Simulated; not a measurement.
Al2Au:
```cif
data_Al8Au4
_chemical_formula_sum 'Al8 Au4'
_space_group_name_H-M_alt 'Fm-3m'
_space_group_IT_number 225
_space_group_name_Hall '-F 4 2 3'
_cell_length_a 5.95553
_cell_length_b 5.95553
_cell_length_c 5.95553
_cell_angle_alpha 90.000
_cell_angle_beta 90.000
_cell_angle_gamma 90.000
loop_
_atom_site_label
_atom_site_type_symbol
_atom_site_symmetry_multiplicity
_atom_site_Wyckoff_symbol
_atom_site_fract_x
_atom_site_fract_y
_atom_site_fract_z
_atom_site_occupancy
Al1 Al 8 c 0.25000 0.25000 0.25000 1
Au1 Au 4 a 0.00000 0.00000 0.00000 1
```
(The calculation used a cell of 3 atoms; values per cell refer to that cell.)

Relaxed with LDA.

Question: Decompose the optical modes at the zone centre into irreducible representations, and say which are infrared and Raman allowed.

Answer: Point group m-3m: Γ_opt = T1u + T2g. Infrared: T1u. Raman: T2g.

Question: Assign frequencies (DFPT, LDA (plane waves, PAW)).

Answer: T1u 234, T2g 268 cm⁻¹.

The LDA relaxation kept the symmetry of its start; of distortions, only those at the zone centre were tested. As this level gives no gap, phonon frequencies hold no LO–TO term and depend on the k-mesh and smearing (Fermi–Dirac, 0.1 eV here). Scalar-relativistic: spin–orbit coupling is off unless named, which matters more the heavier the elements.

Potentials: the earlier of the program's two PAW sets. The files were generated under PBE; for other functionals the program regenerates the frozen cores, and for LDA and PBEsol the local potential too.
